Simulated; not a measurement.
Data sheet: CrN (DFT)

CrN:
```xyz
8
Lattice="2.9658 0.0000 0.0000 0.0000 4.0152 0.0000 0.0000 0.0000 5.6205" Properties=species:S:1:pos:R:3 pbc="T T T"
Cr     1.4829     2.0076     4.7739
Cr     0.0000     0.0000     0.8466
Cr     1.4829     2.0076     1.9636
Cr     0.0000     0.0000     3.6569
N      0.0000     2.0076     0.5913
N      1.4829     0.0000     5.0293
N      1.4829     0.0000     2.2190
N      0.0000     2.0076     3.4016
```
The run is spin-polarised; directions of the spins, atom by atom: ↓ ↓ ↑ ↑ 0 0 0 0.

Space group Pmmn (No. 59); conventional cell a = 2.9658 Å, b = 4.0152 Å, c = 2.8103 Å, α = 90.00°, β = 90.00°, γ = 90.00°.

Method: PBEsol (plane waves, PAW). Structure relaxed to zero pressure with the same functional. Other levels are named where they apply.

Cell and energy:

```yaml
volume_per_atom: 8.37 Å³
density: 6.55 g/cm³
Formation energy from the elements (no fitted shifts): -0.59 eV/atom
```

Electronic structure:

```yaml
electronic_character: metallic (no gap)
Density of states at the Fermi level: 0.25 states/eV per atom (mean over ±0.08 eV)
```

Magnetism:

```yaml
magnetic_order: antiferromagnetic
net_moment: 0.00 μB per atom
```

Mechanics:

```yaml
Bulk modulus (Birch–Murnaghan fit): 276 GPa
Pressure derivative B′: 4.2
```

The first step of the workflow began from a Materials Project structure, measured or hypothetical; the Crystallography Open Database copy checked does not list it. COD files the formula under space group No. 225. Its standing as an ambient phase is unchecked. The cell was relaxed with PBEsol under the symmetry of its start, as lowered by the spin order; whether a distortion lowers the energy is not shown. Spin order of the final state: antiferromagnetic, chosen from 5 collinear starts compared on coarse meshes (ties went to the first, and starts can fall back to one state), not a proven ground state. No Hubbard U is applied. Point labels and valley counts follow the cell and symmetry of the run, lower than the named group. The references are the lowest solids computed at this level, not always the standard phases (solids in place of the gases).

Potentials: the later of the program's two PAW sets.
